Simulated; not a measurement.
ThIr3 (TiAl3-type structure)

Computed with an electronic-structure code (plane waves, PAW, 420 eV cutoff): PBEsol, scalar-relativistic, no spin polarisation, Γ-centred 10×10×10 mesh, 0.05 eV Gaussian smearing. The datasets are the program's generated set soft_2.

```xyz
4
Lattice="-2.0583 2.0583 4.0983 2.0583 -2.0583 4.0983 2.0583 2.0583 -4.0983" Properties=species:S:1:pos:R:3 pbc="T T T"
Th    0.0000    0.0000    0.0000
Ir    0.0000    0.0000    4.0983
Ir    0.0000    2.0583    2.0491
Ir    2.0583    0.0000    2.0491
```

The start was a prototype's sites filled with these elements, not a measured cell.

Path: Γ–X–P–N–Γ–M–S | S0–Γ | X–R | G–M, with Γ = (0.000, 0.000, 0.000), X = (0.000, 0.000, 0.500), P = (0.250, 0.250, 0.250), N = (0.000, 0.500, 0.000), M = (0.500, 0.500, -0.500), S = (0.313, 0.687, -0.313), S0 = (-0.313, 0.313, 0.313), R = (-0.126, 0.126, 0.500), G = (0.500, 0.500, -0.126) in reciprocal vectors of the calculation's cell.

**Question.** Is it a metal or an insulator, and if it has a gap, where are the band edges on this path?

**Answer.** A metal: bands cross the Fermi level.

Bands as a text map, energy in eV from the Fermi level (dashes), each leg drawn with the same width:
```
  2.57 |  *   ************  ****  ** * *  ***            *  *****************
  2.25 | *****           ***     *    * **  *                     *       *  
  1.93 |    *             *     *            *          **         **    *   
  1.61 |       **              *  *    *      *             ***      *       
  1.29 |***   *  **        *  *    **********       ****  **   ****     *  **
  0.96 |           *       ***    *     *      *****     *         *****     
  0.64 |  *  *      *    **  *   *         * * **       *              **** *
  0.32 |   ********* ****    ****         * **** ***   *    ***       ****** 
  0.00 |*---*-------**-*----*--**--************-*---***---**---*******-**-***
 -0.32 | **   ***********  *      *    **   ** ***** * * *  *******   **** * 
 -0.64 | * ***      *  * **  *******   *  *  ****     * ***        ***    *  
 -0.96 |* **       * ************   ****   **   *********  *    ***  *   * **
 -1.29 |  * ****************    ***  ** *         *** ****  *****       *    
 -1.61 |**********        ***********    ********   ***** ****        ** ****
 -1.93 |*************   *** ****** ***  **** **  *****  ******************* *
 -2.25 |*** *  ****************   ******    ** **    *** **************** ** 
 -2.57 |**   **  *********** ***********      ** ***********      **** ***   
 -2.89 |  * * ***************** **      *       ****  *     *************    
 -3.21 |**** *******************    *    *    **  ****    *****   ****   *   
 -3.54 | *  *****       ***** ****** *    ****   *********  *********   * ***
 -3.86 |****  *  **       ***** **  * *        ****** ** ***     ******  *   
 -4.18 |  ** * **  ******* ********* *       ****    ****   *****     *****  
 -4.50 |**  * *  **       *   *** *** ** ******     **   ***           *  ***
 -4.82 |  ****     *     *   *  **   *  ** ***  ****   **              ******
 -5.14 |** **       **  *  **    ******* ************   ****            *****
 -5.46 |  *  *        *****   *   *    ***      **   *   *            *** *  
 -5.79 |**   ************          **** *     **          ************* **   
 -6.11 |    * *  ***           *         *****        *         *****     ***
        Γ      X      P      N      Γ      M      SS       ΓX      RG       M
```

The calculation's cell holds 63 valence electrons, an odd number. Without magnetic order each band takes two, so one stays part-filled and the crystal must be a metal. (Only strong correlation, outside this picture, could make a Mott insulator of it.)

For elements this heavy, spin–orbit coupling would shift levels and gaps; it isn't included here.

The PBEsol single point behind this (4 atoms in its input) needed 14 s of wall time on 4 threads (processor not recorded). The program was a development build.
